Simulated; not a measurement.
# CdTe: phonons across the zone

The calculation used DFT PBE, scalar-relativistic, plane waves, PAW. Settings: 420 eV plane-wave cutoff, Γ-centred 6×6×4 mesh, fixed occupations. No spin polarisation. Phonons by linear response, acoustic sum rule imposed.

Relaxed structure:
```yaml
crystal:
  lattice:
    - [4.67537, 0.00000, 0.00000]
    - [-2.33768, 4.04899, 0.00000]
    - [0.00000, 0.00000, 7.66270]
  atoms:
    - { symbol: Cd, position: [0.33333, 0.66667, 0.00021] }
    - { symbol: Cd, position: [0.66667, 0.33333, 0.50021] }
    - { symbol: Te, position: [0.33333, 0.66667, 0.37479] }
    - { symbol: Te, position: [0.66667, 0.33333, 0.87479] }
```

It was relaxed at this level from a Materials Project cell. Spin–orbit coupling is left out, which matters for heavy elements. The q mesh is coarse, so values between its points are rough.

Force constants from linear response on a 2×2×1 q mesh.

Path: Γ–M–K–Γ–A–L–H–A | L–M | H–K. Only the points of the 2×2×1 mesh were computed; the rest is interpolation, which is rough on so few points. On the mesh no mode is imaginary. Distance along the path (Å⁻¹), then the branches (cm⁻¹, negative for imaginary):
```
0.000  0 0 0 28 28 102 129 130 130 132 134 154
0.194  10 10 30 31 41 101 127 129 130 132 136 152
0.388  19 23 33 53 60 101 122 130 131 132 139 148
0.582  26 34 35 53 81 111 116 131 132 133 140 142
0.776  29 35 42 45 91 111 119 131 132 134 137 141
0.888  32 36 42 46 91 109 118 129 134 135 137 141
1.000  38 39 45 51 90 106 117 126 136 136 138 140
1.112  39 39 52 56 91 101 117 123 136 138 140 140
1.224  39 39 54 58 96 96 119 119 137 137 140 141
1.448  36 40 50 52 83 108 112 128 136 138 138 139
1.672  26 28 41 52 64 102 120 130 133 134 140 145
1.896  12 13 31 36 42 101 127 129 131 132 137 152
2.120  0 0 0 28 28 102 129 130 130 132 134 154
2.171  3 3 9 28 28 102 130 130 132 132 135 154
2.273  8 8 26 27 27 95 130 130 131 131 138 154
2.376  14 14 25 25 42 85 130 130 131 131 142 152
2.478  18 18 22 22 58 72 130 130 131 131 146 150
2.627  21 21 25 25 64 64 131 131 131 131 147 147
2.821  25 25 40 40 68 68 131 131 135 135 142 142
3.015  30 30 41 41 85 85 132 132 134 134 138 138
3.209  32 32 38 38 100 100 128 128 133 133 139 139
3.362  33 33 38 38 102 102 126 126 133 133 139 139
3.474  35 35 42 42 100 100 124 124 135 135 139 139
3.586  35 35 50 50 98 98 122 122 137 137 139 139
3.698  35 35 56 56 97 97 120 120 138 138 140 140
3.866  35 35 54 54 96 96 121 121 138 138 139 139
4.090  35 35 45 45 87 87 130 130 135 135 138 138
4.314  28 28 42 42 70 70 132 132 136 136 140 140
4.538  21 21 26 26 64 64 131 131 132 132 147 147
4.650  32 32 38 38 102 102 126 126 133 133 139 139
4.752  31 33 38 39 98 106 124 129 133 133 138 140
4.855  30 34 39 42 95 108 122 130 133 133 137 140
4.957  29 35 41 44 92 110 120 131 133 134 137 141
5.059  29 35 42 45 91 111 119 131 132 134 137 141
5.111  35 35 56 57 97 97 119 119 138 138 140 140
5.213  36 36 55 58 96 96 119 119 138 138 140 140
5.316  38 38 54 58 96 96 119 119 137 137 140 140
5.418  39 39 54 58 96 96 119 119 137 137 140 141
```

The PBE phonon run behind this needed 25 min of wall time on one thread of Intel Xeon at 2.5 GHz (Skylake/Cascade Lake), with a peak memory of 2.3 GiB. The command was `dft run input.yaml --threads 1 --pin off --max-ram 2560MiB --backend cpu --events-out ev --progress --plain --runs-dir out`. The host was shared with other jobs. The program was a development build.
